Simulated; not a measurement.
How far is this ZnCd2Se3 from the hull?

Method: DFT PBE, scalar-relativistic, plane waves, PAW. Settings: cutoff 420 eV, Γ-centred meshes spaced at most about 0.3 Å⁻¹, and about 0.25 Å⁻¹ or finer for metals (2π included), Gaussian smearing. No spin polarisation.

Formation energies are uncorrected and refer to the elements' standard structures at the same level.

All energies are static (0 K, no zero-point motion). The reference form of Se is held partly by dispersion forces, which this level lacks.

The competitors are the elements and 9 reference phases of this chemical system (from databases or known types, among them CdSe, CdSe2, Zn3Cd, Zn3CdSe4, Zn4CdSe5, ZnCd3Se4, ZnCdSe2, ZnSe), relaxed at the same level; other known phases may be missing.

The candidate was reached from: K3BrCl2 type (P-3m1).

```
CELL_PARAMETERS angstrom
3.96069 0.00000 0.00000
-1.98035 3.43006 0.00000
0.00000 0.00000 9.77892
ATOMIC_POSITIONS crystal
Zn 0.00000 0.00000 0.00000
Cd 0.33333 0.66667 0.67303
Cd 0.66667 0.33333 0.32697
Se 0.00000 0.00000 0.50000
Se 0.33333 0.66667 0.15070
Se 0.66667 0.33333 0.84930
```

The lowest competing mixture at this composition:

| phase | space group | source | share of atoms | ΔE_f (eV/atom) |
| --- | --- | --- | --- | --- |
| CdSe | F-43m (No. 216) | Materials Project | 0.6667 | -0.633 |
| ZnSe | F-43m (No. 216) | Materials Project | 0.3333 | -0.713 |

Q: What are the hull's energy here, the candidate's formation energy and its margin?

A: The hull lies at -0.660 eV/atom, the weighted sum of the last column. The candidate has -0.447 eV/atom, which is 0.21 eV/atom above it. The candidate matches no cell in the subsets of the Crystallography Open Database and the Materials Project at hand. A phase this far over the hull is unlikely to be made.
